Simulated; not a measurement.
ZnInGaO$_{4}$ (R3m, an ordered model with Zn and Ga in separate layers; in the real crystal they share one site at random), relaxed with HSE06 (plane waves, PAW): a = 3.3109 Å, b = 3.3109 Å, c = 25.7835 Å, α = 90.00°, β = 90.00°, γ = 120.00°.

- gap (eV): 3.03
- B₀ by P(V) fit (GPa): 180

Problem. The same phase is relaxed and computed with LDA in the same code. What are the cell and these values now?

Solution. a = 3.278 Å, b = 3.278 Å, c = 25.484 Å, α = 90.00°, β = 90.00°, γ = 120.00°.

- gap (eV) = 1.32
- B₀ by P(V) fit (GPa) = 187

All cells were relaxed under the symmetry of their starts (and spin orders); stability against distortions was not tested throughout. Scalar-relativistic: spin–orbit coupling is off unless named, which matters more the heavier the elements.

Potentials: the later of the program's two PAW sets.

The program is a plane-wave DFT code.
